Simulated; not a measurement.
Rb6Lu2As and its competing phases

Method: DFT PBE, scalar-relativistic, plane waves, PAW. Settings: cutoff 420 eV, Γ-centred meshes spaced at most about 0.3 Å⁻¹, and about 0.25 Å⁻¹ or finer for metals (2π included), Gaussian smearing. No spin polarisation.

Formation energies are uncorrected and refer to the elements' standard structures at the same level.

Temperature and zero-point effects are left out. The reference form of As is held partly by dispersion forces, which this level lacks.

The competitors are the elements and 5 reference phases of this chemical system (from databases or known types: LuAs, Rb2As3, Rb3As, Rb3As11, RbAs), relaxed at the same level; some compounds that the Crystallography Open Database lists (Rb3As7) aren't among them, so the margin is a lower bound.

The candidate was reached from: Rb2CoF6 type (I4/mmm).

```cif
data_structure
_symmetry_space_group_name_H-M 'I4/mmm'
_symmetry_Int_Tables_number 139
_cell_length_a 9.1453
_cell_length_b 9.1453
_cell_length_c 13.1576
_cell_angle_alpha 90.000
_cell_angle_beta 90.000
_cell_angle_gamma 90.000
_cell_volume 1100.46
loop_
_atom_site_label
_atom_site_type_symbol
_atom_site_symmetry_multiplicity
_atom_site_Wyckoff_symbol
_atom_site_fract_x
_atom_site_fract_y
_atom_site_fract_z
_atom_site_occupancy
Rb1 Rb 8 h 0.25280 0.74720 0.00000 1
Rb2 Rb 4 e 0.00000 0.00000 0.24935 1
Lu1 Lu 4 d 0.00000 0.50000 0.25000 1
As1 As 2 a 0.00000 0.00000 0.00000 1
```

Question: Is it stable, and against what?

Answer: Not stable. Its formation energy is 0.545 eV/atom. The lowest competing mixture at this composition is this:

```tsv
phase	space group	source	share of atoms	ΔE_f (eV/atom)
Rb	-	element	0.6667	-0.0019
Lu	-	element	0.1111	0.000
LuAs	Fm-3m (No. 225)	Materials Project	0.2222	-1.435
```

The lowest database cell of Rb (-0.0019) lies slightly below the reference, hence the non-zero entry.

The mixture lies at -0.320 eV/atom, and the candidate lies at least 0.86 eV/atom above it (0.87 eV/atom from unrounded values). The candidate matches no cell in the subsets of the Crystallography Open Database and the Materials Project at hand. A phase this far over the hull is unlikely to be made.
